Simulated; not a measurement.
A generated cell, not matched to a known phase here, of B4As3N: Cm (No. 8), mS16; a = 10.5735 Å, b = 3.2349 Å, c = 5.5832 Å, α = γ = 90.00°, β = 99.93°. Level of theory: PBE (plane waves to 420 eV, PAW, scalar-relativistic). Element references, the lowest calculated here: As (R-3m), N (Pa-3), B (R-3m); gases are represented by their molecular solids.

What formation energy of this Cm form of B4As3N from the elements does PBE give?

0.09 eV/atom.

A lower structure of this composition may exist.

Static energies, no anion corrections, no zero-point energy. Values are rounded to 0.01 eV/atom. Not shown to be the ambient phase of their composition (a lower form may be missing, and a cell relaxed within its start's symmetry can be a saddle point): B4As3N (Cm). The compounds carry no spin polarisation.
